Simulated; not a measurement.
Property card for TiSi

TiSi:
Space group Pm-3m (No. 221); a = b = c = 3.078 Å, α = β = γ = 90.00°

```csv
atom,site,symmetry,x,y,z
Ti,1a,m-3m,0.0000,0.0000,0.0000
Si,1b,m-3m,0.5000,0.5000,0.5000
```

Space group Pm-3m (No. 221), CsCl type; conventional cell a = b = c = 3.0785 Å, α = β = γ = 90.00°.

Method: the unnamed program at the PBEsol level (PAW). Structure relaxed to zero pressure with the same functional. Other levels are named where they apply.

### Cell and energy

Volume per atom: 14.59 Å³
Density: 4.32 g/cm³
Formation energy from the elements (no fitted shifts): -0.35 eV/atom

### Electronic structure

- Electronic character = metallic (no gap)
- Density of states at the Fermi level = 1.4 states/eV per atom (mean over ±0.08 eV)

### Mechanics

Bulk modulus (Birch–Murnaghan fit): 137 GPa
Pressure derivative B′: 4.2
Elastic constants (relaxed ions, GPa): C11 = -54.7, C12 = 231, C44 = -108
Mechanical stability: unstable (C has a negative eigenvalue)

### Phonons

* **Highest zone-centre frequency**: 35.1 meV
* **Zone-centre stability**: no imaginary mode at Γ

The cell is a constructed one: a structure type filled with these elements; neither database checked (COD, Materials Project) lists it. COD files the formula under space group No. 25. Whether it is the stable phase at ambient conditions was not checked. The cell was relaxed with PBEsol under the symmetry of its start. No spin polarisation was allowed. As this level gives no gap, shear constants depend on the k-mesh and smearing (Fermi–Dirac, 0.1 eV here). As this level gives no gap, phonon frequencies hold no LO–TO term and depend on the k-mesh and smearing (Fermi–Dirac, 0.1 eV here). On the denser mesh and wider smearing of the elastic run this cell carries a stress of 0.3 GPa. The references are the lowest solids computed at this level, not always the standard phases.

Potentials: the earlier of the program's two PAW sets. The files were generated under PBE; for other functionals the program regenerates the frozen cores, and for LDA and PBEsol the local potential too.
